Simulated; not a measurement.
Starting cell, ZrN (rock salt):

```
ZrN
1.0
    0.00000     4.59474     4.59474
    2.29737     2.29737     4.59474
    2.29737     2.29737     0.00000
N Zr
2 2
Direct
  0.00000   0.00000   0.00000
  0.50000   0.00000   0.00000
  0.00000   0.50000   0.50000
  0.50000   0.50000   0.50000
```

A phonon eigenvector at X = (0.5, 0.5, 0.0) is frozen into this cell: atom i moves by Q times the vector below, so Q is the largest atomic displacement, in Å. The cell is held. It is one choice among 2 degenerate patterns. (q is in reciprocal vectors of the primitive cell; the cell shown is doubled to hold the pattern.)

| atom | x | y | z |
|---|---|---|---|
| N1 | 0.000 | -1.000 | 0.000 |
| N2 | 0.000 | 1.000 | 0.000 |
| Zr3 | 0.000 | -0.080 | 0.000 |
| Zr4 | 0.000 | 0.080 | 0.000 |

These are PBE (plane waves to 420 eV, PAW, scalar-relativistic) values and carry that method's errors. k mesh 17×17×17 (Γ-centred), Fermi-Dirac smearing 0.05 eV. With partly filled bands, energies and forces of such displacements shift with the k mesh and the smearing. ZrN is run without spin polarisation. ZrN was relaxed with its symmetry unable to fall.

```tsv
Q (Å)	−dE/dQ from forces (eV/Å)
-0.100	2.429
-0.083	2.018
-0.067	1.609
-0.050	1.203
-0.033	0.800
-0.017	0.400
0.000	0.000
0.017	-0.400
0.033	-0.800
0.050	-1.203
0.067	-1.609
0.083	-2.018
0.100	-2.429
```

### Question
What harmonic wavenumber does the curvature at Q = 0 give?

### Answer
473 cm⁻¹. E″ = 23.97 eV/Å², M = Σ mᵢ|uᵢ|² = 29.2 u, ν̃ = 521.5·√(|E″|/M).

(A displaced cell: forces are minus the slopes of the energy, force constants its curvatures, and phonons follow from these.)
